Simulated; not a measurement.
From a trial cell to the properties of BaPtSb-type AcPdSi

Method: PBEsol, scalar-relativistic; no spin polarisation; PAW, 600 eV, Γ-centred 8×8×8 mesh, 0.05 eV Gaussian smearing. The datasets are the program's generated set soft_2.

The cell came from substitution into a structure type; whether the compound takes it is for experiment to say.

The start:

```cif
data_structure
_symmetry_space_group_name_H-M 'P 1'
_symmetry_Int_Tables_number 1
_cell_length_a 4.3834
_cell_length_b 4.3834
_cell_length_c 4.7207
_cell_angle_alpha 90.000
_cell_angle_beta 90.000
_cell_angle_gamma 120.000
_cell_volume 78.55
loop_
_atom_site_label
_atom_site_type_symbol
_atom_site_fract_x
_atom_site_fract_y
_atom_site_fract_z
_atom_site_occupancy
Ac1 Ac 0.00000 0.00000 0.00000 1
Pd1 Pd 0.66667 0.33333 0.50000 1
Si1 Si 0.33333 0.66667 0.50000 1
```

The first steps of the search for zero pressure:

```tsv
run	level	k-mesh	kind	V (Å³/atom)	P (GPa)	gap on the mesh (eV)
1	PBEsol	6×6×4	fixed cell	26.18	-8.2	metal
2	PBEsol	6×6×4	shape and atoms relaxed, volume fixed	26.18	-8.2	metal
```

(1) At which volume does PBEsol reach zero pressure?

Answer:

(1) About 23.4 Å³/atom, about 11 % under the start.

The steps that followed:

```tsv
run	level	k-mesh	kind	V (Å³/atom)	P (GPa)	E − E(final) (meV/atom)	gap on the mesh (eV)
3	PBEsol	6×6×4	shape and atoms relaxed, volume fixed	24.87	-5.1	–	metal
4	PBEsol	6×6×4	shape and atoms relaxed, volume fixed	23.63	-1.1	–	metal
5	PBEsol	6×6×4	shape and atoms relaxed, volume fixed	23.35	0.0	–	metal
6	PBEsol	8×8×8	shape and atoms relaxed, volume fixed	23.35	0.3	0.1	metal
7	PBEsol	8×8×8	shape and atoms relaxed, volume fixed	23.40	0.1	0.0	metal
```

Cell and atoms are those of this level's equilibrium.

The final structure (symmetry read at 0.01 Å). Symmetry: P-6m2, No. 187, hexagonal system. The conventional cell has a = 4.243 Å, b = 4.243 Å, c = 4.503 Å, α = 90.00°, β = 90.00°, γ = 120.00°. Around Ac (site symmetry -6m2) lie 6 Pd at 3.33 Å and 6 Si at 3.33 Å. Around Pd (site symmetry -6m2) lie 3 Si at 2.45 Å. Around Si (site symmetry -6m2) lie 3 Pd at 2.45 Å. (Neighbours are counted to 15 % beyond the shortest distance.)

```tsv
atom	site	symmetry	x	y	z
Ac	1a	-6m2	0.0000	0.0000	0.0000
Pd	1f	-6m2	0.6667	0.3333	0.5000
Si	1d	-6m2	0.3333	0.6667	0.5000
```

At the final geometry the gap, band path included, is zero (metallic). The equation of state gives B0 = 93 GPa and B0′ = 4.2. Against the elements' standard states, run alike and uncorrected, the formation energy is -0.88 eV/atom. The runs in the table took roughly 7 core-minutes.

**Why it comes out so.**

The calculation's cell holds 43 valence electrons, an odd number. Without magnetic order each band takes two, so one stays part-filled and the crystal must be a metal. (Only strong correlation, outside this picture, could make a Mott insulator of it.)

For elements this heavy, spin–orbit coupling would shift levels and gaps; it isn't included here. Spin polarisation wasn't tried.
